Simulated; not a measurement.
MgSe:
```xyz
4
Lattice="4.1718 0.0000 0.0000 -2.0859 3.6129 0.0000 0.0000 0.0000 6.7149" Properties=species:S:1:pos:R:3 pbc="T T T"
Mg     2.0859     1.2043     3.3425
Mg     0.0000     2.4086     6.6999
Se     2.0859     1.2043     5.8904
Se     0.0000     2.4086     2.5330
```

Tensor components refer to the Cartesian frame of this cell.

Task: Give the high-frequency dielectric tensor and the Born effective charge tensors of the independent atoms from DFPT, DFT-LDA with PAW potentials.

Result: 
ε∞:
```
4.75  0.00  0.00
0.00  4.75  0.00
0.00  0.00  4.89
```
Z* of atom 1 (Mg), rows: field, columns: displacement, in e:
```
1.86  0.00  0.00
0.00  1.86  0.00
0.00  0.00  1.94
```
Z* of atom 3 (Se), rows: field, columns: displacement, in e:
```
-1.86   0.00   0.00
 0.00  -1.86   0.00
 0.00   0.00  -1.94
```

Space group P6_3mc (wurtzite). The workflow started from a Materials Project entry (that database holds measured and hypothetical structures alike); the Crystallography Open Database copy checked does not list it. COD files the formula under space group No. 225. Its standing as an ambient phase is unchecked. The LDA relaxation kept the symmetry of its start; whether a distortion lowers the energy is not shown. Scalar-relativistic: spin–orbit coupling is off unless named, which matters more the heavier the elements.

Potentials: the earlier of the program's two PAW sets. The files were generated under PBE; for other functionals the program regenerates the frozen cores, and for LDA and PBEsol the local potential too.
